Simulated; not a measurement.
Given:

ZrS:
```cif
data_S2Zr2
_chemical_formula_sum 'Zr2 S2'
_space_group_name_H-M_alt 'P4/nmm :1'
_space_group_IT_number 129
_space_group_name_Hall 'P 4ab 2ab -1ab'
_cell_length_a 3.60111
_cell_length_b 3.60111
_cell_length_c 5.55642
_cell_angle_alpha 90.000
_cell_angle_beta 90.000
_cell_angle_gamma 90.000
loop_
_space_group_symop_operation_xyz
  'x, y, z'
  '-y+1/2, x+1/2, z'
  '-x, -y, z'
  'y+1/2, -x+1/2, z'
  'x+1/2, -y+1/2, -z'
  '-y, -x, -z'
  '-x+1/2, y+1/2, -z'
  'y, x, -z'
  '-x+1/2, -y+1/2, -z'
  'y, -x, -z'
  'x+1/2, y+1/2, -z'
  '-y, x, -z'
  '-x, y, z'
  'y+1/2, x+1/2, z'
  'x, -y, z'
  '-y+1/2, -x+1/2, z'
loop_
_atom_site_label
_atom_site_type_symbol
_atom_site_symmetry_multiplicity
_atom_site_Wyckoff_symbol
_atom_site_fract_x
_atom_site_fract_y
_atom_site_fract_z
_atom_site_occupancy
Zr1 Zr 2 c 0.50000 0.00000 0.18607 1
S1 S 2 c 0.00000 0.50000 0.29606 1
```

This is the r²SCAN-relaxed structure.

Problem. All from plane-wave PAW r²SCAN, unless another level is named. Give the electronic character.

Solution. metallic (no gap).

Problem. Give the formation energy from the elements (no fitted shifts).

Solution. -1.67 eV/atom.

Problem. Give the density of states at the Fermi level.

Solution. 0.71 states/eV per atom (mean over ±0.08 eV).

The workflow started from a Materials Project entry (that database holds measured and hypothetical structures alike); the Crystallography Open Database files this formula in space group No. 129, but the cells were not matched. Its standing as an ambient phase is unchecked. The r²SCAN relaxation kept the symmetry of its start; whether a distortion lowers the energy is not shown. The run is not spin-polarised. The references are the lowest solids computed at this level, not always the standard phases. Spin–orbit coupling is left out wherever it is not named.

Potentials: the earlier of the program's two PAW sets.
